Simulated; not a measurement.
A distorted cell of ZrRu (CsCl type):

```
CELL_PARAMETERS angstrom
      6.41672     0.00000     0.00000
      3.20836     3.20836     0.00000
      0.00000     0.00000     3.20836
ATOMIC_POSITIONS crystal
  Zr 0.99065 0.51870 0.50000
  Zr 0.50935 0.48130 0.50000
  Ru 0.99532 0.00000 0.00000
  Ru 0.50468 0.00000 0.00000
```

Level of theory: LDA (plane waves to 420 eV, PAW, scalar-relativistic). k mesh 14×14×14 (Γ-centred), Fermi-Dirac smearing 0.05 eV. Stress and pressure are positive under compression. With partly filled bands, energies and forces of such displacements shift with the k mesh and the smearing. ZrRu is run without spin polarisation. ZrRu was relaxed with its symmetry unable to fall.

Q: What forces act on the atoms (eV/Å, Cartesian)?

A: 
| atom | Fx | Fy | Fz |
|---|---|---|---|
| Zr1 | 0.000 | -1.104 | 0.000 |
| Zr2 | 0.000 | 1.104 | 0.000 |
| Ru3 | 0.606 | 0.000 | 0.000 |
| Ru4 | -0.606 | 0.000 | 0.000 |

Q: What is the stress tensor (GPa)?

A: 
```
    0.6      0.0      0.0
    0.0      1.2      0.0
    0.0      0.0      0.6
```
The pressure, a third of the trace, is 0.8 GPa.

(For displaced atoms, the force is minus the slope of the energy, and its curvature is a force constant, which sets phonon frequencies.)
